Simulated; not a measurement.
With plane-wave PAW r²SCAN, GaFe3 in the Cu3Au type structure (Pm-3m) relaxes to a = 3.641 Å. Fe has 12 nearest neighbours from 2.57 Å (cuboctahedral); Ga has 12 nearest neighbours from 2.57 Å (cuboctahedral). Its formation energy from the elements is -0.13 eV/atom, with no fitted shifts.

Electronic character: metallic (no gap). The magnetic state found is ferromagnetic. The net moment is 1.81 μB per atom.

An equation-of-state fit gives a bulk modulus of 168 GPa. Bader charges are Fe +0.03, Ga -0.10 e.

The workflow started from an entry of the Crystallography Open Database (COD). Whether it is the stable phase at ambient conditions was not checked. Symmetry was held in the r²SCAN relaxation; its stability against distortions is not shown here. Magnetic state: ferromagnetic, the only order run, not a proven ground state. Other orbital occupations within this spin state were not tried. For itinerant 3d metals, meta-GGAs of the SCAN family and hybrids are commonly reported to give too large moments. The references are the lowest solids computed at this level, not always the standard phases. Scalar-relativistic: spin–orbit coupling is off unless named, which matters more the heavier the elements.

Potentials: the later of the program's two PAW sets.
